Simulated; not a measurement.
## AlCo, first-principles data

AlCo:
```cif
data_Al2Co2
_chemical_formula_sum 'Al2 Co2'
_space_group_name_H-M_alt 'P 1'
_space_group_IT_number 1
_cell_length_a 2.84169
_cell_length_b 2.84169
_cell_length_c 5.61281
_cell_angle_alpha 90.000
_cell_angle_beta 90.000
_cell_angle_gamma 90.000
loop_
_space_group_symop_operation_xyz
  'x, y, z'
loop_
_atom_site_label
_atom_site_type_symbol
_atom_site_fract_x
_atom_site_fract_y
_atom_site_fract_z
_atom_site_occupancy
Al1 Al 0.00000 0.00000 0.75000 1
Co1 Co 0.50000 0.50000 0.00000 1
Al2 Al 0.00000 0.00000 0.25000 1
Co2 Co 0.50000 0.50000 0.50000 1
```
The run is spin-polarised; directions of the spins, atom by atom: 0 ↑ 0 ↓.

Space group P4/mmm (No. 123), nearly CsCl type; conventional cell a = 2.842 Å, b = 2.842 Å, c = 2.806 Å, α = 90.00°, β = 90.00°, γ = 90.00°.

Method: DFT-r²SCAN with PAW potentials. Geometry: relaxed at this level of theory. Other levels are named where they apply.

**Cell and energy**

```
Quantity                                                      Result
-----------------------------------------------------  -------------
Volume per atom                                             11.33 Å³
Density                                                   6.30 g/cm³
Formation energy from the elements (no fitted shifts)  -0.54 eV/atom
```

**Electronic structure**

```
Item                                                                        Result
------------------------------------  --------------------------------------------
Electronic character                                             metallic (no gap)
Density of states at the Fermi level  0.30 states/eV per atom (mean over ±0.08 eV)
```

**Magnetism**

```
Quantity                   Result
--------------  -----------------
Magnetic order  antiferromagnetic
Net moment       0.00 μB per atom
```

**Mechanics**

```
Item                                 Result
----------------------------------  -------
Bulk modulus (Birch–Murnaghan fit)  182 GPa
Pressure derivative B′                  4.8
```

**Charges**

```
Quantity                      Value
-------------  --------------------
Bader charges  Al +2.04, Co -2.04 e
```

The cell lies within 0.08 Å of space group Pm-3m (CsCl type), so the lower symmetry may be a remainder of the relaxation or due to the spin order. Symmetry was held in the r²SCAN relaxation, as lowered by the spin order. The final state is antiferromagnetic, chosen from 3 collinear starts compared on coarse meshes (ties went to the first, and starts can fall back to one state), not a proven ground state. Other orbital occupations within this spin state were not tried. For itinerant 3d metals, meta-GGAs of the SCAN family and hybrids are commonly reported to give too large moments. Real stoichiometric AlCo is cubic and has no magnetic order, so the antiferromagnetism here, and the tetragonal distortion that goes with it, are likely a miss of r²SCAN. Point labels and valley counts follow the cell and symmetry of the run, lower than the named group. Axis ratios of metals converge slowly with the k-mesh, so a and c are less sure than the volume. The references are the lowest solids computed at this level, not always the standard phases.

Potentials: the later of the program's two PAW sets.
